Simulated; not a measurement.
HgO (space group Pnma)

```
CELL_PARAMETERS angstrom
      6.61388     0.00000     0.00000
      0.00000     5.55467     0.00000
      0.00000     0.00000     3.58052
ATOMIC_POSITIONS crystal
  Hg 0.61494 0.75000 0.74702
  Hg 0.38506 0.25000 0.25298
  Hg 0.88506 0.25000 0.24702
  Hg 0.11494 0.75000 0.75298
  O  0.86338 0.75000 0.07696
  O  0.13662 0.25000 0.92304
  O  0.63662 0.25000 0.57696
  O  0.36338 0.75000 0.42304
```

The slice is a (-1 1 0) plane (indices of the conventional cell) through the point (0.137, 0.250, 0.923) (fractional), spanned by u = [001] and v = [110] in vectors of this cell: u (3.58 Å) and v (8.64 Å, at 90° to u). It covers one period; positions are fractions (u, v).

The numbers are results of PBEsol (plane waves to 420 eV, PAW, scalar-relativistic), not measurements. k mesh 5×6×9. Inside the PAW spheres the values are not all-electron values, and peaks at nuclei hang on which shells count as valence. HgO was relaxed with its symmetry unable to fall. Spin-orbit coupling is left out, though Hg is heavy.

Q: Around which element is the density of the highest valence band (whole band, smooth part) largest on this plane?

A: O. Mean over a disc round each atom, of radius 0.45 times the shortest bond: O 0.051, Hg 0.011 e/Å³.

Q: Around which element is the density of the lowest conduction band (whole band as if filled, smooth part) largest on this plane?

A: O. Mean over a disc round each atom, of radius 0.45 times the shortest bond: O 0.067, Hg 0.020 e/Å³.

Q: Sketch the density of the lowest conduction band (whole band as if filled, smooth part) on this plane as a map.

A: 
```
v \ u   0.00   0.15   0.31   0.46   0.62   0.77   0.92
-----  -----  -----  -----  -----  -----  -----  -----
0.88   0.005  0.007  0.015  0.011  0.010  0.008  0.006
0.75   0.004  0.004  0.006  0.008  0.009  0.007  0.005
0.62   0.003  0.004  0.006  0.007  0.008  0.010  0.007
0.50   0.008  0.016  0.011  0.012  0.006  0.061  0.009
0.38   0.010  0.010  0.008  0.007  0.010  0.017  0.009
0.25   0.009  0.009  0.006  0.004  0.004  0.005  0.008
0.12   0.005  0.008  0.014  0.009  0.008  0.007  0.006
0.00   0.126  0.192  0.001  0.005  0.007  0.025  0.065
```

Values: density of the lowest conduction band (whole band as if filled, smooth part) in e/Å³.
